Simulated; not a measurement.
Starting cell, KNbO₃ (cubic perovskite):

```
KNbO3
1.0
    4.02662     0.00000     0.00000
    0.00000     4.02662     0.00000
    0.00000     0.00000     4.02662
K Nb O
1 1 3
Direct
  0.00000   0.00000   0.00000
  0.50000   0.50000   0.50000
  0.00000   0.50000   0.50000
  0.50000   0.50000   0.00000
  0.50000   0.00000   0.50000
```

In this cell atom 1 (K, nearest neighbour O at 2.847 Å; its periodic images, 4.0 Å or more away, move with it) is moved by u·(0.707, 0.707, 0.000) + v·(0.000, 0.000, 1.000); the rest is frozen.

All values below come from PBE (plane waves to 420 eV, PAW, scalar-relativistic). k mesh 7×7×7 (Γ-centred), Fermi-Dirac smearing 0.05 eV. E stands for the smeared free energy. KNbO3 is run without spin polarisation. KNbO3 was relaxed with its symmetry unable to fall. The PAW data are the program's earlier set. This is a high-temperature form of KNbO3. ΔE is measured from the undisplaced structure. Axes are in Å.

### Question
Predict the ΔE (meV/cell) at all points of the grid u = -0.430, -0.215, 0.000, 0.215, 0.430 by v = -0.430, -0.215, 0.000, 0.215, 0.430.

### Answer
ΔE (meV/cell), with u across and v down:

```
v \ u   -0.430  -0.215  0.000  0.215  0.430
------  ------  ------  -----  -----  -----
-0.430     902     482    353    482    902
-0.215     511     182     85    182    511
0.000      387      87      0     87    387
0.215      511     182     85    182    511
0.430      902     482    353    482    902
```

(A displaced cell: forces are minus the slopes of the energy, force constants its curvatures, and phonons follow from these.)
